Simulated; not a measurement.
**How far is this Be3Au2 from the hull?**

Method: DFT PBE, scalar-relativistic, plane waves, PAW. Settings: cutoff 420 eV, Γ-centred meshes spaced at most about 0.3 Å⁻¹, and about 0.25 Å⁻¹ or finer for metals (2π included), Gaussian smearing. No spin polarisation.

Formation energies are uncorrected and refer to the elements' standard structures at the same level.

These are static total energies at zero pressure. These runs have no spin–orbit coupling, which can matter for Au.

The competitors are the elements and 5 reference phases of this chemical system (from databases or known types: Be12Au, Be5Au, BeAu, BeAu2, BeAu3), relaxed at the same level; other known phases may be missing.

The candidate was reached from: random cell.

```cif
data_structure
_symmetry_space_group_name_H-M 'P-3m1'
_symmetry_Int_Tables_number 164
_cell_length_a 3.2099
_cell_length_b 3.2099
_cell_length_c 7.7583
_cell_angle_alpha 90.000
_cell_angle_beta 90.000
_cell_angle_gamma 120.000
_cell_volume 69.23
loop_
_atom_site_label
_atom_site_type_symbol
_atom_site_symmetry_multiplicity
_atom_site_Wyckoff_symbol
_atom_site_fract_x
_atom_site_fract_y
_atom_site_fract_z
_atom_site_occupancy
Be1 Be 2 d 0.33333 0.66667 0.85506 1
Be2 Be 1 a 0.00000 0.00000 0.00000 1
Au1 Au 2 c 0.00000 0.00000 0.32415 1
```

The lowest competing mixture at this composition:

```csv
phase,space group,source,share of atoms,ΔE_f (eV/atom)
Be5Au,F-43m (No. 216),Materials Project,0.3000,-0.088
BeAu,P2_13 (No. 198),COD,0.7000,-0.147
```

Q: What are the hull's energy here, the candidate's formation energy and its margin?

A: The hull lies at -0.129 eV/atom, the weighted sum of the last column. The candidate has 0.233 eV/atom, which is 0.36 eV/atom above it. The candidate matches no cell in the subsets of the Crystallography Open Database and the Materials Project at hand. The margin is far too high for a likely synthesis.
